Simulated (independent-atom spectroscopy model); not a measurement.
Simulated: angle-resolved photoelectron peak ratio of a uniform film on a substrate, with effective attenuation lengths from TPP-2M inelastic mean free paths (nominal band gaps) corrected for elastic scattering by the single-scattering albedo, Dirac-Hartree-Slater cross sections, magic-angle geometry in the dipole approximation. Angles are from the surface normal. Film ZnO (5.3 g/cm³) on Si (2.33 g/cm³), photon energy 1486.7 eV, peaks Zn 2p3/2 (film) and Si 2s (substrate).

Attenuation lengths: 0.901 nm for the film peak in the film, 2.15 nm for the substrate peak in the film and 2.75 nm in the substrate.

**Question.** The model is R = R∞·[1 − exp(−d/(L_f cos θ))]/exp(−d/(L_s cos θ)), with L_f and L_s the lengths of the film and substrate peaks in the film, and R∞ = 5.094 the ratio of the two bulk signals. How thick is the film?

```
emission angle (°)  film/substrate ratio
                 0                  5.33
                10                  5.41
                20                  5.67
                30                  6.17
                40                  7.00
                45                  7.62
                50                  8.45
                55                  9.59
```

**Answer.** d = 0.98 nm. At normal emission 1 − exp(−d/L_f) = 0.663 and exp(−d/L_s) = 0.634, which gives R ≈ 5.33.
